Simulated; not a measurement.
Mg2Si (antifluorite type, space group Fm-3m)

```
CELL_PARAMETERS angstrom
      0.00000     6.36442     6.36442
      3.18221     0.00000     3.18221
      3.18221     3.18221     0.00000
ATOMIC_POSITIONS crystal
  Si 0.00000 0.00000 0.00000
  Si 0.50000 0.00000 0.00000
  Mg 0.12500 0.25000 0.25000
  Mg 0.62500 0.25000 0.25000
  Mg 0.37500 0.75000 0.75000
  Mg 0.87500 0.75000 0.75000
```

Two-dimensional scan of atom 5 (Mg, nearest neighbour Si at 2.756 Å; its periodic images, 4.5 Å or more away, move with it): u runs along (1.000, 0.000, 0.000), v along (0.000, 1.000, 0.000) (Cartesian). Cell and other atoms are fixed.

Level of theory: PBE (plane waves to 420 eV, PAW, scalar-relativistic). k mesh 7×7×7 (Γ-centred), Fermi-Dirac smearing 0.05 eV. As the smearing reaches across the gap at some points, energies and forces of such displacements shift with the k mesh and the smearing. Fu and Fv are the components of the force on the atom. Mg2Si was relaxed with its symmetry unable to fall. The PAW data are the program's earlier set. The last digit holds for this mesh only.

Changes of Fu (eV/Å) from the point u = 0.000 Å, v = 0.000 Å when one coordinate moves alone (two changes are said to add if the coupling is within 5 % of the smaller one, nearly so within 20 %):

```
point                      change
-------------------------  ------
u = 0.000 Å, v = -0.690 Å  -0.209
u = 0.000 Å, v = -0.460 Å  -0.138
u = 0.000 Å, v = -0.230 Å  -0.064
u = -0.690 Å, v = 0.000 Å   3.455
u = -0.460 Å, v = 0.000 Å   2.121
u = -0.230 Å, v = 0.000 Å   1.009
u = 0.230 Å, v = 0.000 Å   -1.004
u = 0.460 Å, v = 0.000 Å   -2.118
u = 0.690 Å, v = 0.000 Å   -3.495
u = 0.000 Å, v = 0.230 Å    0.048
u = 0.000 Å, v = 0.460 Å    0.077
u = 0.000 Å, v = 0.690 Å    0.088
```

**Question.** What is the change at u = 0.230 Å, v = -0.690 Å, where both move, and how far is it from the sum?

**Answer.** The sum of the single changes is -1.004 + (-0.209) = -1.213; the calculation gives -1.606, so the coupling contributes -0.393 (over 20 % of the smaller single change, not additive).

(A displaced cell: forces are minus the slopes of the energy, force constants its curvatures, and phonons follow from these.)
